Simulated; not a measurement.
CoSi₂:
```xyz
3
Lattice="4.1191 0.0000 0.0000 -2.0596 3.5673 0.0000 0.0000 0.0000 2.4778" Properties=species:S:1:pos:R:3 pbc="T T T"
Co     0.0000     0.0000     0.0000
Si     0.0000     2.3782     1.2389
Si     2.0596     1.1891     1.2389
```

Relaxed with PBEsol.

Task: Decompose the optical modes at the zone centre into irreducible representations, and say which are infrared and Raman allowed.

Result: Point group 6/mmm: Γ_opt = A2u + B1g + E1u + E2g. Infrared: A2u, E1u. Raman: E2g.

Task: Assign frequencies (DFPT, plane-wave PAW PBEsol).

Result: E1u 149i, A2u 140i, B1g 108i, E2g 393 cm⁻¹.

Subscripts of B labels follow the axes of the standard setting.

Space group P6/mmm. A made-up cell: these elements were put on the sites of a structure type; neither database checked (COD, Materials Project) lists it. It is not the phase usual at ambient conditions (space group No. 225). The PBEsol relaxation kept the symmetry of its start. At this level the phase is dynamically unstable (imaginary phonons). The workflow began spin-polarised and lost its moments. The cell computed holds one magnetic atom, so no antiferromagnetic order was within reach. As this level gives no gap, phonon frequencies hold no LO–TO term and depend on the k-mesh and smearing (Fermi–Dirac, 0.1 eV here).

Potentials: the earlier of the program's two PAW sets. The files were generated under PBE; for other functionals the program regenerates the frozen cores, and for LDA and PBEsol the local potential too.
